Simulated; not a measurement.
The relaxed structure here is a generated cell of Te: the first start was made by placing the elements on the sites of a structure type, and the end was not matched to a known phase here, so it may be hypothetical. Known forms of Te include space group No. 152.

A relaxed structure of Te. Computed with PBEsol (plane waves to 420 eV, PAW, scalar-relativistic).

```cif
data_Te
_chemical_formula_sum 'Te1'
_space_group_name_H-M_alt 'P 1'
_space_group_IT_number 1
_cell_length_a 3.14837
_cell_length_b 3.14837
_cell_length_c 3.14789
_cell_angle_alpha 90.000
_cell_angle_beta 90.000
_cell_angle_gamma 91.884
loop_
_space_group_symop_operation_xyz
  'x, y, z'
loop_
_atom_site_label
_atom_site_type_symbol
_atom_site_fract_x
_atom_site_fract_y
_atom_site_fract_z
_atom_site_occupancy
Te1 Te 0.00000 0.00000 0.50000 1
```

### Question
Determine the symmetry and give the standard cell with its independent sites.

### Answer
Space group Cmmm (No. 65); a = 4.3787 Å, b = 4.5251 Å, c = 3.1479 Å, α = β = γ = 90.00°

```
atom  site  symmetry       x       y       z
----  ----  --------  ------  ------  ------
Te      2d       mmm  0.5000  0.5000  0.5000
```

### Question
Give the shortest distances between elements (the closest pairs, up to four, under 3.6 Å).

### Answer
Te–Te 3.15 Å.

```yaml
volume_per_atom: 31.19 Å³
band_gap: no gap (metallic)
Density of states at the Fermi level: about 0.48 states/eV/atom (0.05 eV Fermi–Dirac broadening, 15×15×15 k-mesh)
```

No spin polarisation in the result.

The run could not lose the symmetry of its start, so the end can be a saddle point.

It was reached from a disturbed copy of a Fmmm (No. 69) cell, against which it lies -0.07 eV/atom.
